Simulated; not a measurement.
Input file:

```yaml
crystal:
  lattice:
    - [-2.152175124, 2.152175124, 4.6053018782]
    - [2.152175124, -2.152175124, 4.6053018782]
    - [2.152175124, 2.152175124, -4.6053018782]
  atoms:
    - { symbol: Cd, position: [0.75, 0.25, 0.5] }
    - { symbol: Cd, position: [0.25, 0.75, 0.5] }
    - { symbol: Cd, position: [0.5, 0.5, 0.0] }
    - { symbol: Hf, position: [0.0, 0.0, 0.0] }
basis:
  ecutwfc: 420
kpoints:
  mp_grid: { grid: [14, 14, 14] }
hamiltonian:
  xc: pbesol
scf:
  occupations: { method: gaussian, width: 0.1 }
output:
  forces: true
  stress: true
  eigenvalues: true
```

Launched with
```bash
dft run input.yaml --threads 1 --pin off --max-ram 1331MiB --backend cpu --events-out ev --progress --plain --runs-dir out
```

These are results of an electronic-structure code, DFT PBEsol, scalar-relativistic, plane waves, PAW, not measurements.

Abridged output:

```
Pseudopotentials: kind: paw
Pseudopotential: Cd, paw, valence charge 20, recommended cutoff 420 eV (normal)
Pseudopotential: Hf, paw, valence charge 26, recommended cutoff 420 eV (normal)
Functional definition: PBEsol
Crystal: 4 atoms, lattice volume = 85.324 Å³
Basis set: ecut = 420 eV, 1687 PW (Γ), exchange–correlation on 80×80×80 points (8 copies of the dense FFT grid, shifted against one another)
Bands: 52, of which v1, the nominal top of the filled ones, is band 43 counted from 1 (42 counted from 0)
Symmetry: 16 space group operations
Space group: I4/mmm (ITA 139), of the structure as read, at distance tolerance 4.4e-5 Å
k-points: 244 of 2744
Initial density: superposition of atomic densities (neutral atoms: chi_scale 0, normalization atom), corrected by the library's trained network
Initial wavefunctions: pseudopotential atomic-orbital guess
Functional: x = pbesol(κ = 0.804, μ = 0.12345679), c = pbesol(β = 0.046)
SCF iter   1: F=—  HF=-40149.666050 eV  |F-HF|=—  |Δ(HF+E_count)|=         —  Δρ=6.61e-3  dr2=2.89e-2  ethr=1.77e-3  ⟨swp⟩=5.9  Hψ=40801  notcnv=0  defer=134
SCF iter   2: F=—  HF=-40149.658946 eV  |F-HF|=—  |Δ(HF+E_count)|=   7.10e-3  Δρ=2.73e-3  dr2=5.42e-3  ethr=3.36e-5  ⟨swp⟩=2.0  Hψ=19239  notcnv=0  defer=145
SCF iter   3: F=—  HF=-40149.657750 eV  |F-HF|=—  |Δ(HF+E_count)|=   1.20e-3  Δρ=9.48e-4  dr2=8.14e-4  ethr=6.30e-6  ⟨swp⟩=2.7  Hψ=19711  notcnv=0  defer=145
SCF iter   4: F=—  HF=-40149.657708 eV  |F-HF|=—  |Δ(HF+E_count)|=   4.27e-5  Δρ=3.66e-4  dr2=1.55e-4  ethr=9.46e-7  ⟨swp⟩=2.0  Hψ=19657  notcnv=0  defer=145
SCF iter   5: F=—  HF=-40149.657602 eV  |F-HF|=—  |Δ(HF+E_count)|=   1.05e-4  Δρ=1.63e-4  dr2=3.22e-5  ethr=1.80e-7  ⟨swp⟩=2.0  Hψ=19539  notcnv=0  defer=145
SCF iter   6: F=—  HF=-40149.657609 eV  |F-HF|=—  |Δ(HF+E_count)|=   6.86e-6  Δρ=3.98e-5  dr2=1.64e-6  ethr=3.74e-8  ⟨swp⟩=2.0  Hψ=18641  notcnv=0  defer=145
SCF iter   7: F=—  HF=-40149.657609 eV  |F-HF|=—  |Δ(HF+E_count)|=   2.42e-7  Δρ=1.18e-5  dr2=1.38e-7  ethr=1.91e-9  ⟨swp⟩=2.0  Hψ=19640  notcnv=0  defer=145
SCF iter   8: F=-40149.657609 eV  HF=-40149.657609 eV  |F-HF|=1.36e-8  |Δ(HF+E_count)|=   3.36e-8  Δρ=5.54e-6  dr2=1.79e-8  ethr=1.16e-10  ⟨swp⟩=8.4  Hψ=48708  notcnv=0
SCF 1 converged in 8 iterations: F = -40149.657609 eV  dr2 = 1.79e-8
SCF converged after 8 iterations
Free energy (F): -40149.657609 eV
Harris-Foulkes:  -40149.657609 eV  (|F-HF|=1.36e-8)
Internal energy: -40149.640891 eV  (E = F + TS)
E sigma→0 (E₀):  -40149.649250 eV
Entropy (-TS):   -0.016718 eV (-4.179 meV/atom)
Fermi energy:    16.085172 eV
--- Per-component energies (eV) ---
  E_band       = -1151.775482
  E_kinetic    = 1935.394036
  E_local      = -13809.260500  (includes V_loc(G=0)·N_el)
  E_nonlocal   = -1136.216749
  E_hartree    = 6486.458298
  E_xc         = -824.768222
  E_vxc        = -930.167292  (∫ρ·V_xc dr)
  E_paw        = -18840.293865  (= ΣΔE_a)
  E_vpaw       = -184.440538  (= ΣTr[D̂ρ^β])
  E_aug_tail   = 0.000034  (compensation charges beyond the density's cutoff)
  E_ewald      = -13963.230893
  E_core_change = 2.276971  (= ΣΔE_core)
  E_smearing   = -0.016718  (= −TS)
--- Forces (eV/Å), atoms counted from 1 ---
  atom   1  Cd     0.00000000     0.00000000     0.00000000
  atom   2  Cd     0.00000000     0.00000000     0.00000000
  atom   3  Cd     0.00000000     0.00000000     0.00000000
  atom   4  Hf     0.00000000     0.00000000     0.00000000
--- Stress (GPa, compression-positive) ---
       -1.642866       0.000000       0.000000
        0.000000      -1.642866       0.000000
        0.000000       0.000000      -5.231159
  P = ⅓ Tr σ = -2.8390 GPa (-28.390 kbar)
--- Band table (eV; the first three rows and the last of 244) ---
  k-point 0: bands = ["-86.4909", "-86.4880", "-86.2781", "-47.5810", "-47.5810", "-47.5560", "-47.5560", "-47.5535", "-47.5486", "-47.3528", "-47.3528", "-47.3525", "-46.6200", "-15.3145", "-15.1923", "-15.1923", "3.3667", "3.3740", "3.3740", "3.3883", "3.4061", "3.4341", "3.4341", "6.7246", "6.8824", "6.9297", "7.2620", "7.2620", "7.4320", "7.4320", "7.5315", "7.5407", "7.6148", "7.8271", "7.8326", "7.9811", "7.9880", "7.9880", "8.3334", "14.8421", "15.3959", "15.7173", "15.7678", "15.7678", "18.2279", "18.6179", "19.5812", "19.5812", "20.7140", "21.2168", "21.6714", "21.6714"]
  k-point 1: bands = ["-86.4909", "-86.4881", "-86.2781", "-47.5811", "-47.5796", "-47.5573", "-47.5559", "-47.5534", "-47.5487", "-47.3528", "-47.3527", "-47.3525", "-46.6199", "-15.3144", "-15.1934", "-15.1930", "3.3668", "3.3738", "3.3740", "3.3885", "3.4060", "3.4338", "3.4340", "6.7521", "6.9124", "6.9561", "7.2420", "7.2786", "7.4278", "7.4301", "7.5538", "7.6066", "7.6611", "7.8088", "7.8376", "7.9630", "7.9659", "7.9793", "8.2964", "14.9008", "15.0835", "15.4854", "15.6303", "16.1402", "17.6636", "18.9576", "19.5228", "19.6074", "20.4405", "20.7667", "21.8488", "22.5975"]
  k-point 2: bands = ["-86.4907", "-86.4883", "-86.2781", "-47.5814", "-47.5759", "-47.5611", "-47.5556", "-47.5530", "-47.5490", "-47.3530", "-47.3527", "-47.3526", "-46.6197", "-15.3142", "-15.1963", "-15.1948", "3.3670", "3.3733", "3.3739", "3.3889", "3.4055", "3.4331", "3.4338", "6.8109", "7.0111", "7.0304", "7.1892", "7.3240", "7.4123", "7.4204", "7.6167", "7.6256", "7.7648", "7.8306", "7.9088", "7.9139", "7.9159", "7.9902", "8.2296", "14.7322", "14.9374", "15.0661", "15.4169", "16.6038", "16.6282", "19.4791", "19.5779", "19.5935", "19.7371", "20.5706", "22.4615", "22.7732"]
  k-point 243: bands = ["-86.4909", "-86.4880", "-86.2781", "-47.5811", "-47.5811", "-47.5559", "-47.5559", "-47.5532", "-47.5485", "-47.3532", "-47.3527", "-47.3527", "-46.6196", "-15.3168", "-15.1921", "-15.1921", "3.3664", "3.3745", "3.3745", "3.3902", "3.4049", "3.4337", "3.4337", "6.7141", "6.8047", "6.8723", "6.8723", "7.1171", "7.1180", "7.5323", "7.7295", "7.7437", "7.7437", "7.9702", "8.1440", "8.1440", "8.1782", "8.3333", "9.7148", "9.8690", "15.4328", "16.2808", "16.2808", "16.6604", "17.6386", "17.6386", "18.1611", "21.2409", "21.6095", "22.4717", "23.0862", "23.0862"]
```

Self-consistency was reached.

Spin–orbit coupling is left out, which can shift energies with elements as heavy as these.

Timing: the PBEsol single point behind this (4 atoms in its input) took 1.8 min on one thread (processor not recorded). The program was a development build.
